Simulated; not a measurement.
The relaxed structure here is a generated cell of Au: the first start was made by placing the elements on the sites of a structure type, and the end was not matched to a known phase here, so it may be hypothetical. Known forms of Au include space group No. 225.

A relaxed structure of Au. Space group R-3m (No. 166), AFLOW prototype A_hR12_166_2h (as in B). The numbers are results of PBE (plane waves to 420 eV, PAW, scalar-relativistic), not measurements.

Space group R-3m, hexagonal axes (No. 166); a = b = 7.345 Å, c = 19.797 Å, α = β = 90.00°, γ = 120.00°

```tsv
atom	site	symmetry	x	y	z
Au	18h	.m	0.2564	0.1282	0.1048
Au	18h	.m	0.2098	0.4195	0.0273
```
(The calculation used a cell of 12 atoms; values per cell refer to that cell.)

```yaml
volume_per_atom: 25.69 Å³
band_gap: zero (metallic)
Density of states at the Fermi level: about 0.35 states/eV/atom (0.05 eV Fermi–Dirac broadening, 6×6×6 k-mesh)
shortest_distances: Au–Au 2.64 Å
k-mesh: 6×6×6
```

Band energies at high-symmetry points (eV from the Fermi level; labels of this space group; no spin-orbit coupling), from −5 eV up to 5.0 eV:

```tsv
point	energies
Γ	-4.92 -4.80 -4.66 -4.66 -4.58 -4.58 -4.55 -4.54 -4.54 -4.52 -4.39 -4.25 -4.24 -4.24 -4.21 -4.11 -4.11 -3.84 -3.77 -3.59 -3.59 -3.59 -3.59 -3.52 -3.22 -3.22 -3.22 -3.22 -3.01 -2.97 -2.97 -2.97 -2.79 -2.56 -2.56 -2.30 -2.30 -2.23 -2.23 -2.22 -2.22 -2.10 -1.95 -1.95 -1.70 -1.60 -1.60 -1.35 -1.35 -1.34 -1.34 -1.15 -1.15 -1.11 -0.86 -0.64 -0.48 -0.48 -0.28 -0.28 -0.23 0.34 0.54 0.54 2.04 2.89 2.89 4.57
T	-4.98 -4.98 -4.97 -4.90 -4.83 -4.83 -4.73 -4.73 -4.63 -4.51 -4.29 -4.18 -4.18 -4.14 -4.14 -4.08 -4.08 -4.05 -4.05 -4.02 -4.01 -3.78 -3.78 -3.48 -3.48 -3.41 -3.41 -3.27 -3.25 -3.19 -3.19 -2.94 -2.94 -2.84 -2.66 -2.66 -2.50 -2.50 -2.22 -2.22 -2.16 -2.14 -2.14 -2.11 -2.11 -1.83 -1.83 -1.71 -1.55 -1.55 -1.43 -1.43 -1.31 -1.31 -1.29 -1.25 -1.03 -0.80 -0.64 -0.64 -0.28 -0.21 -0.21 1.64 1.64 1.94 1.94 2.88 3.29 4.08 4.70 4.70
H2	-4.99 -4.94 -4.91 -4.70 -4.69 -4.65 -4.64 -4.60 -4.57 -4.49 -4.48 -4.43 -4.38 -4.35 -4.30 -4.17 -4.11 -4.07 -3.98 -3.70 -3.68 -3.60 -3.51 -3.44 -3.40 -3.36 -3.21 -3.20 -3.16 -3.08 -3.07 -2.97 -2.94 -2.86 -2.71 -2.60 -2.58 -2.41 -2.41 -2.31 -2.30 -2.06 -2.00 -1.99 -1.85 -1.78 -1.75 -1.68 -1.63 -1.61 -1.56 -1.52 -1.47 -1.40 -1.36 -1.30 -1.23 -1.21 -0.08 0.04 0.26 0.54 2.22 2.40 2.85 3.34 3.42 3.52 3.76 4.83
H0	-4.99 -4.94 -4.91 -4.70 -4.69 -4.65 -4.64 -4.60 -4.57 -4.49 -4.48 -4.43 -4.38 -4.35 -4.30 -4.17 -4.11 -4.07 -3.98 -3.70 -3.68 -3.60 -3.51 -3.44 -3.40 -3.36 -3.21 -3.20 -3.16 -3.08 -3.07 -2.97 -2.94 -2.86 -2.71 -2.60 -2.58 -2.41 -2.41 -2.31 -2.30 -2.06 -2.00 -1.99 -1.85 -1.78 -1.75 -1.68 -1.63 -1.61 -1.56 -1.52 -1.47 -1.40 -1.36 -1.30 -1.23 -1.21 -0.08 0.04 0.26 0.54 2.22 2.40 2.85 3.34 3.42 3.52 3.76 4.83
L	-4.94 -4.93 -4.85 -4.80 -4.77 -4.64 -4.64 -4.63 -4.56 -4.44 -4.41 -4.34 -4.30 -4.29 -4.25 -4.19 -4.17 -4.13 -3.94 -3.74 -3.71 -3.56 -3.51 -3.51 -3.48 -3.39 -3.35 -3.26 -3.17 -3.04 -3.02 -3.00 -2.97 -2.89 -2.70 -2.67 -2.44 -2.39 -2.28 -2.23 -2.19 -2.16 -2.10 -2.06 -1.87 -1.73 -1.65 -1.60 -1.60 -1.59 -1.58 -1.47 -1.38 -1.33 -1.27 -1.24 -1.16 -0.71 -0.67 -0.28 -0.22 1.01 1.25 2.00 2.53 3.03 3.16 4.38 4.48 4.65
S0	-4.92 -4.88 -4.77 -4.75 -4.66 -4.60 -4.59 -4.55 -4.50 -4.49 -4.43 -4.41 -4.32 -4.27 -4.23 -4.14 -4.01 -3.99 -3.70 -3.61 -3.57 -3.49 -3.48 -3.42 -3.33 -3.26 -3.24 -3.15 -3.11 -3.06 -2.99 -2.89 -2.88 -2.84 -2.63 -2.45 -2.45 -2.36 -2.33 -2.26 -2.13 -2.05 -1.95 -1.82 -1.78 -1.72 -1.66 -1.61 -1.61 -1.58 -1.53 -1.47 -1.37 -1.33 -1.29 -1.23 -1.04 -0.92 0.19 0.56 0.81 1.66 2.54 3.00 3.15 3.57 3.90 4.08 4.68 4.91
S2	-4.92 -4.88 -4.77 -4.75 -4.66 -4.60 -4.59 -4.55 -4.50 -4.49 -4.43 -4.41 -4.32 -4.27 -4.23 -4.14 -4.01 -3.99 -3.70 -3.61 -3.57 -3.49 -3.48 -3.42 -3.33 -3.26 -3.24 -3.15 -3.11 -3.06 -2.99 -2.89 -2.88 -2.84 -2.63 -2.45 -2.45 -2.36 -2.33 -2.26 -2.13 -2.05 -1.95 -1.82 -1.78 -1.72 -1.66 -1.61 -1.61 -1.58 -1.53 -1.47 -1.37 -1.33 -1.29 -1.23 -1.04 -0.92 0.19 0.56 0.81 1.66 2.54 3.00 3.15 3.57 3.90 4.08 4.68 4.91
F	-4.99 -4.98 -4.85 -4.85 -4.74 -4.71 -4.62 -4.57 -4.55 -4.49 -4.48 -4.37 -4.34 -4.28 -4.27 -4.19 -4.11 -4.06 -3.95 -3.94 -3.75 -3.55 -3.43 -3.40 -3.37 -3.32 -3.26 -3.22 -3.21 -3.08 -2.97 -2.88 -2.83 -2.77 -2.74 -2.64 -2.58 -2.54 -2.41 -2.39 -2.27 -2.10 -2.05 -1.93 -1.91 -1.76 -1.66 -1.61 -1.60 -1.58 -1.53 -1.47 -1.45 -1.45 -1.36 -1.30 -1.20 -1.08 -0.96 -0.77 1.59 1.60 1.90 2.49 2.76 3.00 3.43 3.76 3.81 3.84 4.65
```

No spin polarisation in the result.

The run could not lose the symmetry of its start: the end is stationary, and may be a saddle point rather than a minimum.
